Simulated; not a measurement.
FePt:
```cif
data_FePt
_chemical_formula_sum 'Fe1 Pt1'
_space_group_name_H-M_alt 'P 1'
_space_group_IT_number 1
_cell_length_a 2.68829
_cell_length_b 2.68829
_cell_length_c 3.71288
_cell_angle_alpha 90.000
_cell_angle_beta 90.000
_cell_angle_gamma 90.000
loop_
_space_group_symop_operation_xyz
  'x, y, z'
loop_
_atom_site_label
_atom_site_type_symbol
_atom_site_fract_x
_atom_site_fract_y
_atom_site_fract_z
_atom_site_occupancy
Fe1 Fe 0.00000 0.00000 0.00000 1
Pt1 Pt 0.50000 0.50000 0.50000 1
```
The run started spin-polarised and ended ferromagnetic.

Relaxed with PBEsol.

### Question
Which orbitals make up the states near the Fermi level in PBEsol (plane waves, PAW)?

### Answer
Within 0.5 eV of the Fermi level: Fe 3d 63 %, Pt 5d 26 %. Projections are on Löwdin-orthogonalised atomic valence shells; empty p or d shells of many metals are not among them.

### Question
Tabulate the density of states.

### Answer
States/eV per cell of 2 atoms, in 0.25 eV bins, energy from the Fermi level.

```
E (eV)  total  Pt 5d  Fe 3d  Pt 6s
------  -----  -----  -----  -----
-7.85    0.30   0.03   0.01   0.17
-7.60    0.33   0.04   0.01   0.18
-7.35    0.37   0.06   0.01   0.19
-7.10    0.46   0.12   0.03   0.21
-6.85    0.68   0.25   0.07   0.24
-6.60    1.03   0.50   0.12   0.25
-6.35    1.51   0.88   0.18   0.26
-6.10    1.92   1.24   0.23   0.20
-5.85    2.37   1.56   0.34   0.15
-5.60    2.66   1.79   0.47   0.13
-5.35    2.58   1.78   0.49   0.11
-5.10    2.46   1.82   0.45   0.09
-4.85    2.74   2.00   0.54   0.12
-4.60    2.13   1.51   0.48   0.07
-4.35    2.21   1.54   0.49   0.09
-4.10    2.50   1.71   0.60   0.09
-3.85    2.73   1.70   0.80   0.11
-3.60    2.46   1.39   0.85   0.09
-3.35    3.19   1.61   1.34   0.09
-3.10    3.23   1.38   1.61   0.09
-2.85    3.09   1.25   1.63   0.08
-2.60    3.03   1.29   1.54   0.06
-2.35    3.58   1.70   1.67   0.07
-2.10    3.01   1.28   1.54   0.05
-1.85    2.73   1.18   1.34   0.06
-1.60    2.13   0.88   1.03   0.05
-1.35    2.41   0.95   1.22   0.04
-1.10    3.15   1.01   1.86   0.04
-0.85    3.05   1.05   1.74   0.04
-0.60    3.29   1.19   1.90   0.04
-0.35    2.32   0.74   1.40   0.05
-0.10    1.38   0.31   0.90   0.05
0.15     1.15   0.25   0.72   0.05
0.40     1.48   0.27   1.03   0.05
0.65     2.50   0.39   1.90   0.05
0.90     2.29   0.46   1.62   0.05
1.15     2.39   0.49   1.68   0.07
1.40     2.28   0.38   1.69   0.06
1.65     2.41   0.36   1.82   0.07
1.90     0.85   0.14   0.47   0.08
2.15     0.68   0.13   0.26   0.10
2.40     0.72   0.14   0.22   0.13
2.65     0.60   0.10   0.17   0.10
2.90     0.61   0.09   0.16   0.10
3.15     0.60   0.08   0.14   0.10
3.40     0.56   0.07   0.11   0.09
3.65     0.53   0.06   0.09   0.08
3.90     0.50   0.05   0.08   0.08
4.15     0.48   0.04   0.07   0.07
4.40     0.45   0.03   0.06   0.06
4.65     0.42   0.03   0.05   0.06
```

Space group P4/mmm (L1₀ or tetragonal B2). The PBEsol relaxation kept the symmetry of its start. Spin order of the final state: ferromagnetic, chosen from 5 collinear starts compared on coarse meshes (ties went to the first, and starts can fall back to one state), not a proven ground state: antiferromagnetic stacking along c came out marginally lower, a near tie. Textbook magnetic order: ferromagnetic. Scalar-relativistic: spin–orbit coupling is off unless named, which matters more the heavier the elements.

Potentials: the earlier of the program's two PAW sets. The files were generated under PBE; for other functionals the program regenerates the frozen cores, and for LDA and PBEsol the local potential too.
